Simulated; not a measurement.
GaMo₂N:
```cif
data_Ga2Mo4N2
_chemical_formula_sum 'Ga2 Mo4 N2'
_space_group_name_H-M_alt 'P 1'
_space_group_IT_number 1
_cell_length_a 2.84585
_cell_length_b 2.84585
_cell_length_c 14.24743
_cell_angle_alpha 90.000
_cell_angle_beta 90.000
_cell_angle_gamma 120.000
loop_
_space_group_symop_operation_xyz
  'x, y, z'
loop_
_atom_site_label
_atom_site_type_symbol
_atom_site_fract_x
_atom_site_fract_y
_atom_site_fract_z
_atom_site_occupancy
Ga1 Ga 0.33333 0.66667 0.75000 1
Ga2 Ga 0.66667 0.33333 0.25000 1
Mo1 Mo 0.33333 0.66667 0.09561 1
Mo2 Mo 0.66667 0.33333 0.59561 1
Mo3 Mo 0.66667 0.33333 0.90439 1
Mo4 Mo 0.33333 0.66667 0.40439 1
N1 N 0.00000 0.00000 0.00000 1
N2 N 0.00000 0.00000 0.50000 1
```

Relaxed with PBEsol.

Question: Which orbitals make up the states near the Fermi level in DFT-PBEsol with PAW potentials?

Answer: Within 0.5 eV of the Fermi level: Mo 4d 83 %, N 2p 7 %, Ga 4p 5 %. Projections are on Löwdin-orthogonalised atomic valence shells; empty p or d shells of many metals are not among them.

Question: Tabulate the density of states.

Answer: States/eV per cell of 8 atoms, in 0.25 eV bins, energy from the Fermi level.

```
E (eV)  total  Mo 4d  N 2p  Ga 4p
------  -----  -----  ----  -----
-7.85    3.03   0.99  1.49   0.13
-7.60    2.96   1.05  1.34   0.13
-7.35    6.40   2.54  2.89   0.21
-7.10    7.88   2.92  4.02   0.19
-6.85    5.78   1.81  2.87   0.35
-6.60    4.01   1.34  1.90   0.25
-6.35    2.06   0.69  0.86   0.17
-6.10    2.27   0.78  0.95   0.19
-5.85    3.10   1.04  1.39   0.26
-5.60    5.36   1.75  2.68   0.36
-5.35    4.38   1.43  2.10   0.27
-5.10    2.94   1.03  1.31   0.15
-4.85    1.35   0.76  0.07   0.13
-4.60    1.99   1.46  0.07   0.17
-4.35    3.14   2.18  0.10   0.50
-4.10    3.83   2.50  0.14   0.79
-3.85    4.61   2.80  0.18   1.18
-3.60    3.54   2.25  0.11   0.82
-3.35    4.02   2.58  0.15   0.89
-3.10    7.18   4.57  0.27   1.67
-2.85    3.54   2.18  0.18   0.82
-2.60    7.03   4.48  0.39   1.55
-2.35    6.69   4.86  0.26   1.07
-2.10    5.76   4.76  0.27   0.46
-1.85    4.13   3.40  0.41   0.21
-1.60    4.46   3.44  0.68   0.18
-1.35    1.95   1.65  0.18   0.08
-1.10    1.98   1.78  0.10   0.06
-0.85    2.31   2.04  0.14   0.09
-0.60    3.92   3.30  0.35   0.16
-0.35    4.60   3.77  0.37   0.22
-0.10    5.49   4.58  0.40   0.23
0.15     8.20   6.92  0.45   0.38
0.40     6.66   5.40  0.44   0.49
0.65     4.97   4.15  0.34   0.28
0.90     5.40   4.67  0.29   0.23
1.15     5.56   4.54  0.41   0.32
1.40     4.82   3.69  0.40   0.42
1.65     4.70   3.46  0.47   0.43
1.90     5.55   3.86  0.61   0.57
2.15     4.53   3.05  0.47   0.46
2.40     4.07   2.65  0.34   0.39
2.65     6.54   4.13  0.63   0.69
2.90     7.07   4.40  0.75   0.68
3.15     8.10   4.79  0.99   0.95
3.40     5.01   2.88  1.02   0.43
3.65     5.91   3.40  1.16   0.53
3.90     4.85   2.60  0.85   0.52
4.15     3.55   1.61  0.51   0.55
4.40     2.05   0.77  0.26   0.37
4.65     2.71   0.99  0.32   0.62
```

Space group P6_3/mmc. The start of the workflow was typed in or built on a structure type; neither database checked (COD, Materials Project) lists it. Its standing as an ambient phase is unchecked. Symmetry was held in the PBEsol relaxation; its stability against distortions is not shown here. The workflow began spin-polarised and lost its moments. Spin–orbit coupling is left out wherever it is not named.

Potentials: the earlier of the program's two PAW sets. The files were generated under PBE; for other functionals the program regenerates the frozen cores, and for LDA and PBEsol the local potential too.
